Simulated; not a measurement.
Here is the system:

Starting cell, ZrS₂ (CdI2 type):

```xyz
3
Lattice="3.6351 0.0000 0.0000 -1.8176 3.1481 0.0000 0.0000 0.0000 5.7198" Properties=species:S:1:pos:R:3 pbc="T T T"
Zr     0.0000     0.0000     0.0000
S      0.0000     2.0987     1.4605
S      1.8176     1.0494     4.2593
```

In this cell atom 1 (Zr, nearest neighbour S at 2.557 Å; its periodic images, 3.6 Å or more away, move with it) is moved by s along Cartesian x, unit vector (1.000, 0.000, 0.000); all other atoms and the cell stay fixed.

Calculation: PBE-D3(BJ) (plane waves to 420 eV, PAW, scalar-relativistic). k mesh 8×8×5 (Γ-centred), Fermi-Dirac smearing 0.05 eV. Energies are smeared free energies. The PAW data are the program's earlier set. ZrS2 is run without spin polarisation. ZrS2 was relaxed with its symmetry unable to fall. ΔE is measured from the undisplaced structure.

The scan covers s from -0.510 to 0.510 Å in 11 points.

Is this a single well or a double well?

A single well with its minimum at or next to zero displacement.

Is the energy the same for equal positive and negative displacements?

Even: the same for both signs. With its periodic images moving along, the atom's site symmetry in this cell is -3m..

What force acts on the atom along the line at s = -0.510 Å?

4.57 eV/Å.

What is the energy change at s = 0.510 Å?

866 meV/cell.

What is the force constant k = d²E/ds² of this move at s = 0?

3.41 eV/Å².

(A displaced cell: forces are minus the slopes of the energy, force constants its curvatures, and phonons follow from these.)
